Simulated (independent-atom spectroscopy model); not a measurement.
Simulated ion backscattering from a thin film (Rutherford cross sections with L'Ecuyer screening, mean atomic weights, no energy loss or resonances); ideal resolution, and atoms about as light as the ion give no peak. Conditions: 2 MeV ⁴He ions, scattering angle 120°.

Question: Which composition gives this spectrum?

```tsv
energy (keV)	relative intensity
1820	44.5
1888	100.0
```

In this model the signal per atom, relative to the largest, is 0.396 for the peak at 1820, 1.00 for the peak at 1888.

A. Bi₈Te₉
B. Bi₁₆Te₇
C. BiTe₃
D. Bi₄Te₃

Answer: A. Assignments: 1820 Te, 1888 Bi. Intensity over signal per atom gives Te 44.5/0.396 ≈ 110, Bi 100.0/1.00 ≈ 100, in the ratio 9 : 8.
